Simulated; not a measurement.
## rocksalt-structured AcP

The computed numbers are results of PBE with spin–orbit coupling (two-component spinors) in a plane-wave PAW code at 600 eV, 10×10×10 k-mesh, Gaussian smearing of 0.05 eV; PAW files: the program's generated set soft_2.

```
Ac P
1.0
     0.00000    3.14330    3.14330
     3.14330    0.00000    3.14330
     3.14330    3.14330    0.00000
Ac P
1 1
Direct
  0.50000 0.50000 0.50000
  0.00000 0.00000 0.00000
```

The start was a prototype's sites filled with these elements, not a measured cell.

Cell and atoms are those of this level's equilibrium.

The cell has space group Fm-3m (read at 0.01 Å). In it the stress is 0.00, 0.00, 0.00, 0.00, 0.00, 0.00 GPa and the largest force component 0.000 eV/Å. Each change below starts from this cell, without further relaxation. Stress is in GPa, positive in compression, in the order xx, yy, zz, yz, xz, xy; energies are counted from the cell above.

Problem. What happens when atom 2 (P) is moved by 0.12 Å along y?

Solution. The energy changes by 13.8 meV per cell, and the force on it along the shift is -0.271 eV/Å (−F/u = 2.26 eV/Å²). Stress: -0.21, 0.84, -0.21, 0.00, 0.00, 0.00.
```tsv
atom	Fx (eV/Å)	Fy	Fz
Ac1	0.000	0.271	0.000
P2	0.000	-0.271	0.000
```
In a harmonic crystal the energy would rise by −½F·u = ½ × 2.26 × 0.12² eV = 16.3 meV, close to the run's value; the rest is anharmonic or numerical.

Problem. What stress follows from an engineering strain of -2 % in yz, atoms carried along?

Solution. -0.01, 0.00, 0.00, 0.62, 0.00, 0.00 GPa; the energy changes by 2.4 meV per cell. The gap on the mesh goes from 0.03 eV (close to the smearing width) to 0.01 eV (close to the smearing width).
The change of the stress over the strain gives a clamped-atom stiffness of about 31 GPa for this component.
In a harmonic crystal the energy would rise by V(½Cε² − σ₀ε), with σ₀ the stress of the unstrained cell, = 2.4 meV, which matches.

Timing: 3 timed runs behind this (inputs of 2 atoms) took 33 to 62 s of wall time each, on 4 threads of Arm Neoverse V2. Launch command: `dft run input.yaml --threads 4 --pin off --max-ram 6144MiB --backend cpu --events-out ev --progress --plain --runs-dir out`. The hosts were shared, so the times are rough. The program was a development build.
